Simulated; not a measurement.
TiPbO₃:
```cif
data_O3PbTi
_chemical_formula_sum 'Ti1 Pb1 O3'
_space_group_name_H-M_alt 'P 1'
_space_group_IT_number 1
_cell_length_a 3.85469
_cell_length_b 3.85469
_cell_length_c 4.05338
_cell_angle_alpha 90.000
_cell_angle_beta 90.000
_cell_angle_gamma 90.000
loop_
_space_group_symop_operation_xyz
  'x, y, z'
loop_
_atom_site_label
_atom_site_type_symbol
_atom_site_fract_x
_atom_site_fract_y
_atom_site_fract_z
_atom_site_occupancy
Ti1 Ti 0.50000 0.50000 0.45566 1
Pb1 Pb 0.00000 0.00000 0.98955 1
O1 O 0.50000 0.50000 0.89420 1
O2 O 0.50000 0.00000 0.38329 1
O3 O 0.00000 0.50000 0.38329 1
```

Relaxed with LDA.

Task: Which orbitals make up the states near the band edges in LDA (plane waves, PAW)?

Result: Top 1 eV of the valence band: O 2p 77 %, Pb 6s 16 %. Bottom 1 eV of the conduction band: Ti 3d 85 %, O 2p 10 %. Projections are on Löwdin-orthogonalised atomic valence shells; empty p or d shells of many metals are not among them.

Task: Tabulate the density of states.

Result: States/eV per cell of 5 atoms, in 0.25 eV bins, energy from the valence-band maximum.

```
E (eV)  total  O 2p  Ti 3d  Pb 6p
------  -----  ----  -----  -----
-7.88    2.06  0.63   0.18   0.03
-7.63    3.51  1.04   0.23   0.05
-7.38    1.22  0.35   0.05   0.01
-7.13    0.48  0.13   0.01   0.00
-6.88    0.26  0.06   0.00   0.00
-6.63    0.14  0.03   0.00   0.00
-6.38    0.05  0.01   0.00   0.00
-6.13    0.00  0.00   0.00   0.00
-5.88    0.00  0.00   0.00   0.00
-5.63    0.44  0.27   0.08   0.08
-5.38    0.91  0.56   0.17   0.15
-5.13    2.26  1.52   0.37   0.22
-4.88    4.20  2.88   0.74   0.28
-4.63    3.62  2.49   0.66   0.27
-4.38    4.84  3.41   0.82   0.39
-4.13    4.75  3.41   0.74   0.37
-3.88    4.45  3.20   0.64   0.30
-3.63    3.22  2.30   0.46   0.18
-3.38    2.37  1.76   0.34   0.10
-3.13    2.92  2.25   0.35   0.11
-2.88    4.75  3.74   0.52   0.16
-2.63    2.75  2.15   0.32   0.08
-2.38    3.08  2.39   0.33   0.09
-2.13    5.15  4.29   0.42   0.09
-1.88    4.88  4.30   0.27   0.07
-1.63    4.69  4.17   0.19   0.10
-1.38    4.18  3.50   0.17   0.12
-1.13    3.07  2.58   0.09   0.08
-0.88    3.88  3.13   0.11   0.10
-0.63    1.14  0.79   0.04   0.04
-0.38    0.35  0.23   0.01   0.01
-0.13    0.09  0.06   0.00   0.00
0.12     0.00  0.00   0.00   0.00
0.37     0.00  0.00   0.00   0.00
0.62     0.00  0.00   0.00   0.00
0.87     0.00  0.00   0.00   0.00
1.12     0.00  0.00   0.00   0.00
1.37     0.00  0.00   0.00   0.00
1.62     0.18  0.00   0.17   0.00
1.87     0.43  0.03   0.40   0.00
2.12     0.60  0.06   0.52   0.02
2.37     1.23  0.14   1.01   0.05
2.62     3.83  0.48   3.03   0.19
2.87     3.80  0.54   2.91   0.25
3.12     6.27  0.98   4.55   0.57
3.37     6.04  0.98   4.35   0.56
3.62     2.21  0.38   1.41   0.32
3.87     0.51  0.07   0.08   0.27
4.12     0.74  0.10   0.10   0.41
4.37     1.86  0.23   0.56   0.74
4.62     3.08  0.43   1.29   0.90
4.87     2.34  0.39   1.00   0.64
5.12     2.53  0.46   1.07   0.69
5.37     2.22  0.49   0.70   0.81
5.62     4.35  0.96   1.08   1.95
5.87     3.88  0.84   0.98   1.77
6.12     3.43  0.70   0.77   1.72
6.37     4.53  0.91   0.85   2.50
```

Space group P4mm. The cell was relaxed with LDA under the symmetry of its start; phonons on a q-mesh show no instability. The run is not spin-polarised. Scalar-relativistic: spin–orbit coupling is off unless named, which matters more the heavier the elements.

Potentials: the later of the program's two PAW sets.
